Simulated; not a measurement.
Li (hcp (Mg type), P6_3/mmc) at seven volumes, the unnamed program at the LDA level (PAW), shape and atoms relaxed at each. One row is withheld.

```csv
V (Å³/atom),P (GPa)
17.255,1.65
17.824,1.02
18.393,0.47
18.961,-0.01
19.530,-0.43
20.099,-0.80
20.668,?
```

Q: Fit the shown pressures and predict the withheld one.

A: P = (3/2)B₀(x^(7/2) − x^(5/2))[1 + (3/4)(B′ − 4)(x − 1)] with x = (V₀/V)^(2/3). Least squares on the six rows gives V₀ = 18.948 Å³/atom, B₀ = 15.0 GPa, B′ = 3.44. At V = 20.668, x = 0.9437 and P = -1.12 GPa. The run itself gave -1.13 GPa.

The workflow started from a Materials Project entry (that database holds measured and hypothetical structures alike); the Crystallography Open Database files this formula in space group No. 194, but the cells were not matched. It is not the phase usual at ambient conditions (space group No. 229). The LDA relaxation kept the symmetry of its start; of distortions, only those at the zone centre were tested.

Potentials: the earlier of the program's two PAW sets. The files were generated under PBE; for other functionals the program regenerates the frozen cores, and for LDA and PBEsol the local potential too.
